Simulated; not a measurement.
MgF2 (rutile, space group No. 136) at seven volumes, plane-wave PAW PBE, shape and atoms relaxed at each. One row is withheld.

```csv
V (Å³/atom),P (GPa),gap on the k-mesh (eV)
10.353,10.64,7.48
10.694,6.50,7.25
11.035,?,?
11.377,0.02,6.84
11.718,-2.50,6.65
12.059,-4.60,6.48
12.401,-6.35,6.31
```

Question: Fit the shown pressures and predict the withheld one.

Answer: P = (3/2)B₀(x^(7/2) − x^(5/2))[1 + (3/4)(B′ − 4)(x − 1)] with x = (V₀/V)^(2/3). Least squares on the six rows gives V₀ = 11.378 Å³/atom, B₀ = 90.4 GPa, B′ = 4.67. At V = 11.035, x = 1.0206 and P = 2.97 GPa. The run itself gave 2.99 GPa.

Question: Do the same for the gap.

Answer: A parabola in y = ln(V/V₀) gives E_g = 6.84 + (-6.4)y + (4)y² eV; at y = -0.0306 that is 7.04 eV. The run gave 7.04 eV.

Space group P4_2/mnm (rutile). Symmetry was held in the PBE relaxation.

Potentials: the later of the program's two PAW sets.
